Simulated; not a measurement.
**Sc₂PdBr₆: settings compared**

The command:

```bash
dft run input.yaml --threads 1 --pin off --max-ram 2560MiB --backend cpu --events-out ev --progress --plain --runs-dir out
```

The input file (plane waves):

```yaml
crystal:
  lattice:
    - [0.0, 5.01243, 5.01243]
    - [5.01243, 0.0, 5.01243]
    - [5.01243, 5.01243, 0.0]
  atoms:
    - { symbol: Pd, position: [0.0, 0.0, 0.0] }
    - { symbol: Br, position: [0.761, 0.239, 0.239] }
    - { symbol: Br, position: [0.239, 0.761, 0.239] }
    - { symbol: Br, position: [0.239, 0.761, 0.761] }
    - { symbol: Br, position: [0.761, 0.239, 0.761] }
    - { symbol: Br, position: [0.239, 0.239, 0.761] }
    - { symbol: Br, position: [0.761, 0.761, 0.239] }
    - { symbol: Sc, position: [0.25, 0.25, 0.25] }
    - { symbol: Sc, position: [0.75, 0.75, 0.75] }
  symmetry: { tolerance: 0.0003 }
kpoints:
  mp_grid: { grid: [3, 3, 3], shift: [0, 0, 0] }
magnetization:
  spin_polarized: false
scf:
  occupations: { method: methfessel_paxton, width: 0.1312 }
hamiltonian:
  pseudopotentials: { kind: paw }
  xc: pbe
basis:
  ecutwfc: 420
output:
  forces: true
  stress: true
  eigenvalues: true
```

Origin of the cell: a known structure type with other elements, at an estimated volume, so it need not be a known compound.

Output of this run (shortened):

```
Pseudopotentials: kind: paw
Pseudopotential: Pd, paw, valence charge 18, recommended cutoff 420 eV (normal), Pd.paw
Pseudopotential: Br, paw, valence charge 7, recommended cutoff 420 eV (normal), Br.paw
Pseudopotential: Sc, paw, valence charge 11, recommended cutoff 420 eV (normal), Sc.paw
Functional definition: PBE
  exchange = pbe_x(kappa = kappa, mu = beta*pi^2/3)
  correlation = pbe_c(beta = beta)
Crystal: 9 atoms, lattice volume = 251.869 Å³
Basis set: ecut = 420 eV, 4957 PW (Γ), exchange–correlation on 96×96×96 points (8 copies of the dense FFT grid, shifted against one another)
Bands: 50, of which v1, the nominal top of the filled ones, is band 41 counted from 1 (40 counted from 0)
Symmetry: 48 space group operations
Space group: Fm-3m (ITA 225), of the structure as read, at distance tolerance 1.9e-3 Å
[… 7 lines left out …]
Initial density: superposition of atomic densities (neutral atoms: chi_scale 0, normalization atom), corrected by the library's trained network
Functional: x = pbe(κ = 0.804, μ = 0.219515), c = pbe(β = 0.066725)
SCF iter   1: F=—  HF=-27945.914120 eV  Δρ=3.17e-2  dr2=6.26e0  defer=1
SCF iter   2: F=—  HF=-27945.803462 eV  S|Δr|=    0.00e0  Δρ=6.14e-3  dr2=9.61e-2  defer=1
SCF iter   3: F=—  HF=-27945.797065 eV  S|Δr|=    0.00e0  Δρ=4.09e-3  dr2=1.02e-1  defer=1
SCF iter   4: F=—  HF=-27945.793036 eV  S|Δr|=    0.00e0  Δρ=7.95e-4  dr2=9.47e-4  defer=1
SCF iter   5: F=—  HF=-27945.793104 eV  S|Δr|=    0.00e0  Δρ=1.37e-4  dr2=9.44e-5  defer=1
SCF iter   6: F=—  HF=-27945.792937 eV  S|Δr|=    0.00e0  Δρ=9.31e-5  dr2=4.68e-5  defer=1
SCF iter   7: F=—  HF=-27945.792935 eV  S|Δr|=    0.00e0  Δρ=1.68e-5  dr2=1.99e-6  defer=1
SCF iter   8: F=—  HF=-27945.792936 eV  S|Δr|=    0.00e0  Δρ=6.16e-6  dr2=2.46e-7  defer=1
SCF iter   9: F=—  HF=-27945.792936 eV  S|Δr|=    0.00e0  Δρ=4.56e-6  dr2=1.33e-7
SCF iter  10: F=-27945.792936 eV  HF=-27945.792936 eV  S|Δr|=    0.00e0  Δρ=4.43e-7  dr2=5.65e-10
SCF 1 converged in 10 iterations: F = -27945.792936 eV  dr2 = 5.65e-10
SCF converged after 10 iterations
Stability not checked: this state was not tested for a lower state beside it, because cold or Methfessel-Paxton smearing, or corrected tetrahedra, fill the levels in a way that the test cannot read (fill_not_monotonic; […]
Free energy (F): -27945.792936 eV
Harris-Foulkes:  -27945.792936 eV  (|F-HF|=8.44e-10)
Internal energy: -27945.736713 eV  (E = F + TS)
E sigma→0 (E₀):  -27945.778880 eV
Entropy (-TS):   -0.056223 eV (-6.247 meV/atom)
Fermi energy:    7.147768 eV
--- Per-component energies (eV) ---
  E_band       = -849.291112
  E_kinetic    = 1832.460535
  E_local      = -7379.924959  (includes V_loc(G=0)·N_el)
  E_nonlocal   = 813.370604
  E_hartree    = 2802.769785
  E_xc         = -1959.460180
  E_vxc        = -1085.370403  (∫ρ·V_xc dr)
  E_paw        = -19144.506293  (= ΣΔE_a)
  E_vpaw       = -635.366232  (= ΣTr[D̂ρ^β])
  E_aug_tail   = 0.000264  (compensation charges beyond the density's cutoff)
  E_ewald      = -4910.446469
  E_smearing   = -0.056223  (= −TS)
  Σ components = -27945.792936   (vs F -27945.792936, Δ=0.00e0)
--- Forces (eV/Å), atoms counted from 1 ---
  atom   1  Pd    -0.000000    -0.000000    -0.000000
[… 3 lines left out …]
  atom   5  Br    -0.000000    -2.278243     0.000000
  atom   6  Br     0.000000     0.000000     2.278243
  atom   7  Br    -0.000000     0.000000    -2.278243
  atom   8  Sc    -0.000000    -0.000000     0.000000
  atom   9  Sc    -0.000000    -0.000000     0.000000
  max |Σ_I F_I| component: 9.32e-18 eV/Å
--- Stress (GPa, compression-positive) ---
        2.717213      -0.000000       0.000000
       -0.000000       2.717213       0.000000
        0.000000       0.000000       2.717213
  P = ⅓ Tr σ = 2.7172 GPa (27.172 kbar)
```

The same input was run again with these changes:

1. `scf.lower_state_search` default → light
2. `basis.xc_grid` default → 2
3. `scf.eigensolver.kind` default → davidson; `basis.precision` default → f64; `hamiltonian.hubbard` default → { sites: [{ species: Pd, l: d, u_eff: 4.0 }], double_counting: amf }
4. `kpoints.KSPACING` default → 60; `scf.max_iter` default → 60

```csv
run,end,SCF iterations,P (GPa),max force component (eV/Å),moment (μB),ΔE(σ→0) (meV/atom)
base,converged,10,2.72,2.278,–,0
1,converged,10,2.72,2.278,–,0.00
2,converged,10,2.72,2.278,–,0.00
3,converged,19,2.77,2.270,–,–
4,input refused,0,–,–,–,–
```

Energies are compared only where functional, datasets, charge and starting cell are the same.

Caveats of the base run: the k mesh is coarse if the cell is a metal.

The base run took 4.7 s on 1 thread of Arm Neoverse V2 (shared host), peak memory 0.55 GiB, from the program's own first density.
